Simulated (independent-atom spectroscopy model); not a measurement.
## La₄Ti₃O₁₂: calculated X-ray and electron spectroscopy data

Density 6.196 g/cm³ (from a DFT-relaxed cell); formula mass 891 g/mol; mass fractions La 62.3 %, Ti 16.1 %, O 21.5 %.

**Electron mean free paths.** Computed with TPP-2M (inelastic) and free-atom Dirac partial waves (elastic, transport); the effective attenuation length for overlayers is L = λ(1 − 0.738 ω) with albedo ω = λ/(λ + λ_tr). The TPP-2M gap parameter is set to 0, which shortens the paths if the solid is an insulator. Both formulas are extrapolated above 2 keV.

TPP-2M valence count per formula unit: 120; free-electron plasmon energy 26.3 eV.

```tsv
energy (eV)	inelastic λ (nm)	elastic (nm)	transport (nm)	albedo	attenuation length (nm)
100	0.488	0.227	0.646	0.431	0.333
200	0.630	0.337	1.10	0.364	0.461
300	0.788	0.419	1.57	0.334	0.594
1000	1.81	0.816	5.89	0.235	1.49
3000	4.28	1.63	25.8	0.142	3.83
4280	5.73	2.07	43.4	0.117	5.23
4370	5.82	2.10	44.7	0.115	5.33
5000	6.51	2.30	54.4	0.107	6.00
```

**Electron-excited X-ray lines.** Simulated for a thin foil from relativistic binary-encounter-Bethe cross sections with tabulated yields, Coster-Kronig feeding and branching; no absorption or detector response. Only a fixed set of main lines is modelled (Kα, Kβ; from Sc Lℓ, Lη, Lα, Lβ1-4,6,15, Lγ1-3; from Gd Mα and Mβ, which are rough), and Siegbahn partners within 80 eV are merged at their weighted mean. Lines under 0.5 % are left out.

Conditions: 200 keV beam, spectrum up to 40 keV.

```
energy (keV)  assignment  relative intensity
       0.395       Ti Lℓ                 4.6
       0.401       Ti Lη                 1.6
       0.452    Ti Lα1,2                11.1
       0.458      Ti Lβ1                 4.1
       0.525     O Kα1,2               100.0
       0.529    Ti Lβ3,4                 1.5
       4.121       La Lℓ                 2.4
       4.509    Ti Kα1,2                50.3
       4.529       La Lη                0.74
       4.649    La Lα1,2                60.6
       4.932    Ti Kβ1,3                 6.5
       5.042      La Lβ1                26.9
       5.062      La Lβ4                 4.1
       5.143      La Lβ3                 6.3
       5.212      La Lβ6                0.54
       5.384   La Lβ2,15                 9.9
       5.792      La Lγ1                 4.5
       6.069    La Lγ2,3                 2.4
      33.034      La Kα2                 4.1
      33.442      La Kα1                 7.5
      37.720      La Kβ3                0.75
      37.801      La Kβ1                 1.5
```

**X-ray fluorescence.** Simulated primary fluorescence of a thick homogeneous sample (Sherman equation, xraylib cascade cross sections); no secondary enhancement or detector response. Only a fixed set of main lines is modelled (Kα, Kβ; from Sc Lℓ, Lη, Lα, Lβ1-4,6,15, Lγ1-3; from Gd Mα and Mβ, which are rough), and Siegbahn partners within 80 eV are merged at their weighted mean. Lines under 1 keV or 0.3 % are left out.

Conditions: 30 keV photons, incidence 90°, take-off 30° from the surface.

```
energy (keV)  assignment  relative intensity  depth (μm)
       4.121       La Lℓ                 2.9         2.6
       4.509    Ti Kα1,2                61.8         3.3
       4.529       La Lη                 1.6         3.3
       4.649    La Lα1,2               100.0         3.6
       4.932    Ti Kβ1,3                10.1         4.1
       5.042      La Lβ1                49.1         2.9
       5.062      La Lβ4                15.2         2.9
       5.143      La Lβ3                24.1         3.0
       5.212      La Lβ6                0.77         3.1
       5.384   La Lβ2,15                15.3         3.3
       5.792      La Lγ1                 5.7         2.0
       6.069    La Lγ2,3                 5.5         1.8
```

The depth is the 1/e sampling depth of each line in this geometry.
